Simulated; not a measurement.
In DFT-PBE with PAW potentials, In$_{2}$O$_{3}$ in the monoclinic phase (C2/c; In on 8f, O on 8f, O on 4e) relaxes to a = 10.252 Å, b = 6.606 Å, c = 5.974 Å, β = 115.4°. O on 8f has 3 nearest neighbours from 2.08 Å (trigonal pyramidal). Against the elements it lies at -1.34 eV/atom, with no fitted shifts.

The Kohn–Sham gap is 1.19 eV (indirect). Gap from PBE with spin–orbit coupling: 1.19 eV. The electron mass is 0.26, 0.30, 0.30 mₑ (principal values).

The start of the workflow was typed in or built on a structure type; neither database checked (COD, Materials Project) lists it. It is not the phase usual at ambient conditions (space group No. 206). The PBE relaxation kept the symmetry of its start; its stability against distortions is not shown here. The references are the lowest solids computed at this level, not always the standard phases (solids in place of the gases). Scalar-relativistic: spin–orbit coupling is off unless named, which matters more the heavier the elements.

Potentials: the earlier of the program's two PAW sets.
